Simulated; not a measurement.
BaTe₂ (I4/mcm) from a database structure, relaxed with r2SCAN, was run in a plane-wave code under altered settings. All numbers are computed, without spin polarisation but where a row says otherwise.

```xyz
6
Lattice="-3.6261 3.6261 4.5116 3.6261 -3.6261 4.5116 3.6261 3.6261 -4.5116" Properties=species:S:1:pos:R:3 pbc="T T T"
Ba    0.0000    0.0000    6.7674
Ba    0.0000    0.0000    2.2558
Te    2.6384   -0.9877    4.5116
Te    0.9877    2.6384    4.5116
Te    0.9877    4.6137    0.0000
Te    2.6384    0.9877    0.0000
```

The base run's other keys:
```yaml
kpoints:
  mp_grid: { grid: [2, 2, 2] }
hamiltonian:
  xc: hse06
scf:
  occupations: { method: fixed }
  n_extra_bands: 5
```

It takes 15 iterations with 4695 plane waves at 420 eV and 4 k points, and leaves a mean stress of -0.21 GPa. The gap over this mesh is 1.345 eV. It ran on 4 threads of Intel(R) Xeon(R) Processor @ 2.50GHz (Skylake/Cascade Lake), with other jobs on the host.

Outcomes, with energy and stress as changes against the base:
```tsv
setting	outcome	ΔF (meV/atom)	Δ mean stress (GPa)	gap on the mesh (eV)	iterations	wall time
PBE hybrid, exx coeff 0.05, omega 0.1 1/Å	converged	–	+0.5	0.846	12	65 s
kpoints.mp_grid.grid: [4, 4, 4]	cut off	–	–	–	15	2.7 min
```
A dash marks a value that wasn't obtained or can't be compared. «Cut off» means the job's short time limit, which needn't be the setting's fault. Stress is positive in compression. The base took 71 s. The base's mesh is coarse for a hybrid, so its own values aren't converged.

- PBE hybrid, exx coeff 0.05, omega 0.1 1/Å. That is 5 % exact exchange, screened with ω = 0.1 1/Å, against HSE06's 25 % screened at 0.208 1/Å. The mean stress moves by +0.5 GPa and the gap on the mesh by -0.499 eV (to 0.846). Totals of different functionals aren't comparable. The program warns that on this mesh the truncation of the exchange isn't bounded, so part of the change can be an error of the mesh.
- kpoints.mp_grid.grid: [4, 4, 4]. It was cut off at its time limit, after 15 iterations (the base needs 15).

Spin-orbit coupling is left out, which matters wherever the heavy atoms make up the band edges.

The stress of a hybrid is loosely converged in these runs.

The meshes of the hybrids are coarse, so their gaps aren't converged to the digits shown.
